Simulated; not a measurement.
VCo:
```yaml
crystal:
  lattice:
    - [2.88841, 0.00000, 0.00000]
    - [0.00000, 2.88841, 0.00000]
    - [0.00000, 0.00000, 2.88841]
  atoms:
    - { symbol: V, position: [0.00000, 0.00000, 0.00000] }
    - { symbol: Co, position: [0.50000, 0.50000, 0.50000] }
```

Relaxed with r²SCAN. The run started spin-polarised and ended ferromagnetic. Special points in fractions of this cell's reciprocal vectors: Γ (0.000, 0.000, 0.000); X (0.000, 0.500, 0.000); M (0.500, 0.500, 0.000); R (0.500, 0.500, 0.500).

Problem. List the band energies nearest the Fermi level at these points for r²SCAN (plane waves, PAW).

Solution. In eV from the Fermi level; about four levels below and three above (degenerate sets whole), none deeper than 8.9 eV; points with the same levels are listed once.

```csv
k,below,above
Γ ↑,-2.39 -2.39 -2.39 -0.52 -0.52,2.08 2.08 2.08
X ↑,-2.52 -2.52 -1.97 -1.78 -1.10,0.14 0.14 1.58
M ↑,-3.34 -3.34 -2.42 -1.37,0.26 0.56 0.56
R ↑,-2.45 -2.45 -2.45 -2.39 -2.39,1.94 1.94 8.49
Γ ↓,-3.41 -3.41 -1.34 -1.34 -1.34,1.92 1.92 2.57 2.57 2.57
X ↓,-1.41 -1.41 -1.09 -0.75 -0.68,0.37 0.37 1.89
M ↓,-4.55 -4.10 -2.53 -2.53,0.36 0.36 1.40
R ↓,-2.62 -2.62 -2.62 -2.48 -2.48 -2.48,1.51 1.51 3.27 3.27
```

Space group Pm-3m (CsCl type). The first step of the workflow began from a Materials Project structure, measured or hypothetical; the Crystallography Open Database copy checked does not list it. With V and Co taken as one species the cell has the higher symmetry Im-3m, so it may be an ordered model of a mixed-site phase. Whether it is the stable phase at ambient conditions was not checked. The r²SCAN relaxation kept the symmetry of its start; its stability against distortions is not shown here. Magnetic state: ferromagnetic, chosen from 5 collinear starts compared on coarse meshes (ties went to the first, and starts can fall back to one state), not a proven ground state. Other orbital occupations within this spin state were not tried.

Potentials: the later of the program's two PAW sets.
